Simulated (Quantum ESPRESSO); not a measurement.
## Quadrupole interaction in ZrO2

```yaml
crystal:
  lattice:
    - [7.66609, 0.00000, 0.00000]
    - [0.00000, 3.44779, 0.00000]
    - [0.00000, 0.00000, 5.42584]
  atoms:
    - { symbol: Zr, position: [0.83043, 0.25000, 0.14395] }
    - { symbol: Zr, position: [0.16957, 0.75000, 0.85605] }
    - { symbol: Zr, position: [0.66957, 0.75000, 0.64395] }
    - { symbol: Zr, position: [0.33043, 0.25000, 0.35605] }
    - { symbol: O, position: [0.10998, 0.25000, 0.10845] }
    - { symbol: O, position: [0.89002, 0.75000, 0.89155] }
    - { symbol: O, position: [0.39002, 0.75000, 0.60845] }
    - { symbol: O, position: [0.60998, 0.25000, 0.39155] }
    - { symbol: O, position: [0.35664, 0.75000, 0.13095] }
    - { symbol: O, position: [0.64336, 0.25000, 0.86905] }
    - { symbol: O, position: [0.14336, 0.25000, 0.63095] }
    - { symbol: O, position: [0.85664, 0.75000, 0.36905] }
```
Geometry: a computed entry of the Materials Project; it was not checked against measured cells. It is ZrO2 in Pnma; whether this form has been observed was not checked. Stability against distortions was not tested. The run has no spin polarisation.

Principal values are ordered |Vxx| ≤ |Vyy| ≤ |Vzz|, η = (Vxx − Vyy)/Vzz, and C_Q = eQVzz/h is given by its size. Cores are frozen. Against all-electron runs on small test molecules, this scheme's |Vzz| missed by −2 to +6 % on O. Zr had no test against all-electron runs.

Quadrupole moments taken as inputs (sizes, barn, from the tables of PySCF and pymatgen): ⁹¹Zr 0.176, ¹⁷O 0.0256.

Task: What do the calculations give at each independent site (field gradients by the PAW reconstruction of the field gradient on a scalar-relativistic PBE ground state (a modified build of Quantum ESPRESSO, JTH datasets), 22.5 Ha, k-mesh 3×7×4 through Γ)?

Result: 
```csv
site,site symmetry,Vzz (a.u.),η_Q,∣C_Q∣ (MHz)
"Zr (atoms 1, 2, 3, 4)",m,-0.140,0.15,5.77 (⁹¹Zr)
"O1 (atoms 5, 6, 7, 8)",m,0.137,0.69,0.82 (¹⁷O)
"O2 (atoms 9, 10, 11, 12)",m,-0.142,0.18,0.86 (¹⁷O)
```
